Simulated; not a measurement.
FeF2 (rutile, P4_2/mnm) at seven volumes, plane-wave PAW PBE, shape and atoms relaxed at each. One row is withheld.

| V (Å³/atom) | P (GPa) | gap on the k-mesh (eV) |
|---|---|---|
| 11.369 | 10.99 | 0.44 |
| 11.744 | ? | ? |
| 12.119 | 3.09 | 0.43 |
| 12.494 | -0.01 | 0.42 |
| 12.868 | -2.64 | 0.41 |
| 13.243 | -4.85 | 0.41 |
| 13.618 | -6.67 | 0.42 |

Problem. Fit the shown pressures and predict the withheld one.

Solution. P = (3/2)B₀(x^(7/2) − x^(5/2))[1 + (3/4)(B′ − 4)(x − 1)] with x = (V₀/V)^(2/3). Least squares on the six rows gives V₀ = 12.492 Å³/atom, B₀ = 94.3 GPa, B′ = 4.52. At V = 11.744, x = 1.0420 and P = 6.70 GPa. The run itself gave 6.73 GPa.

Problem. Do the same for the gap.

Solution. A parabola in y = ln(V/V₀) gives E_g = 0.42 + (-0.1)y + (1)y² eV; at y = -0.0617 that is 0.43 eV. The run gave 0.44 eV.

The workflow started from an entry of the Crystallography Open Database (COD). Whether it is the stable phase at ambient conditions was not checked. The PBE relaxation kept the symmetry of its start, as lowered by the spin order; whether a distortion lowers the energy is not shown. Spin order of the final state: antiferromagnetic, chosen from 5 collinear starts compared on coarse meshes (ties went to the first, and starts can fall back to one state), not a proven ground state. No Hubbard U is applied.

Potentials: the later of the program's two PAW sets.
